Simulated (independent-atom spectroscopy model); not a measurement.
## Electron backscattering and penetration of Yb₂EuSe₄

Material: Yb₂EuSe₄, density 6.886 g/cm³ (from a DFT-relaxed cell). Monte Carlo simulation with 6000 electron tracks, free-atom Dirac elastic cross sections and the Joy-Luo stopping power; no straggling, secondaries or channelling.

Beam tilt 70° from the normal.

```csv
beam (keV),backscatter coefficient,mean exit energy / beam energy,depth holding 99 % of tracks (nm),median deposition depth (nm),radius holding 90 % of exits (nm)
5,0.64,0.80,150,32,86
20,0.66,0.85,1200,310,680
30,0.66,0.85,2400,620,1300
```

Run: 1.1 s of CPU time on 1 thread of Intel(R) Xeon(R) Processor @ 2.60GHz (shared host), peak memory 0.87 GiB.
